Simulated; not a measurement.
InSb:
```cif
data_In2Sb2
_chemical_formula_sum 'In2 Sb2'
_space_group_name_H-M_alt 'P 1'
_space_group_IT_number 1
_cell_length_a 4.54708
_cell_length_b 4.54708
_cell_length_c 7.48727
_cell_angle_alpha 90.000
_cell_angle_beta 90.000
_cell_angle_gamma 120.000
loop_
_space_group_symop_operation_xyz
  'x, y, z'
loop_
_atom_site_label
_atom_site_type_symbol
_atom_site_fract_x
_atom_site_fract_y
_atom_site_fract_z
_atom_site_occupancy
In1 In 0.66667 0.33333 0.98801 1
In2 In 0.33333 0.66667 0.48801 1
Sb1 Sb 0.66667 0.33333 0.36199 1
Sb2 Sb 0.33333 0.66667 0.86199 1
```

Relaxed with LDA.

Problem. Decompose the optical modes at the zone centre into irreducible representations, and say which are infrared and Raman allowed.

Solution. Point group 6mm: Γ_opt = A1 + 2B1 + E1 + 2E2. Infrared: A1, E1. Raman: A1, E1, E2.

Problem. Assign frequencies (DFPT, plane-wave PAW LDA).

Solution. E2 29, B1 128, B1 160, E2 174, A1 178, E1 180 cm⁻¹.

Subscripts of B labels follow the axes of the standard setting.

Space group P6_3mc (wurtzite). The workflow started from a Materials Project entry (that database holds measured and hypothetical structures alike); the Crystallography Open Database copy checked does not list it. It is not the phase usual at ambient conditions (space group No. 216). The cell was relaxed with LDA under the symmetry of its start; of distortions, only those at the zone centre were tested. As this level gives no gap, phonon frequencies hold no LO–TO term and depend on the k-mesh and smearing (Fermi–Dirac, 0.1 eV here). Scalar-relativistic: spin–orbit coupling is off unless named, which matters more the heavier the elements.

Potentials: the later of the program's two PAW sets.
